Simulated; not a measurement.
**MgS: structures and their energies**

4 relaxations of MgS ended in 3 distinct structures. Calculation: PBE-D3(BJ) (plane waves to 420 eV, PAW, scalar-relativistic).

| # | space group | Pearson | type | E − E(lowest) (eV/atom) | V (Å³/atom) | gap (eV, no SOC) | coordination | runs ending here |
|---|---|---|---|---|---|---|---|---|
| 1 | Fm-3m | cF8 | rock salt type | 0.000 | 17.13 | 2.85 | Mg 6 (octahedral), S 6 (octahedral) | 2 |
| 2 | Cmmm | oS4 | – | 0.438 | 20.08 | 1.11 | – | 1 |
| 3 | P4/mmm | tP2 | – | 0.534 | 25.69 | 1.72 | – | 1 |

Coordination numbers (neighbours up to the widest gap in distance over summed covalent radii, below 1.35; n+m marks a second, longer set; metal–metal contacts left out). Fm-3m, cF8, rock salt type is the lowest among the structures calculated here.

```cif
data_Mg4S4
_chemical_formula_sum 'Mg4 S4'
_space_group_name_H-M_alt 'Fm-3m'
_space_group_IT_number 225
_space_group_name_Hall '-F 4 2 3'
_cell_length_a 5.15514
_cell_length_b 5.15514
_cell_length_c 5.15514
_cell_angle_alpha 90.000
_cell_angle_beta 90.000
_cell_angle_gamma 90.000
loop_
_atom_site_label
_atom_site_type_symbol
_atom_site_symmetry_multiplicity
_atom_site_Wyckoff_symbol
_atom_site_fract_x
_atom_site_fract_y
_atom_site_fract_z
_atom_site_occupancy
Mg1 Mg 4 b 0.50000 0.50000 0.50000 1
S1 S 4 a 0.00000 0.00000 0.00000 1
```
(The calculation used a cell of 2 atoms; values per cell refer to that cell.)

Each run could gain symmetry but not lose that of its start, so entries can be saddle points. From databases, or of a type measured for this composition: Fm-3m, cF8, rock salt type; the others are generated cells (placed on structure types, drawn at random, substituted or restacked) that were not matched to a known phase here. Energies are at zero temperature and pressure, without zero-point motion. No spin polarisation in the result.
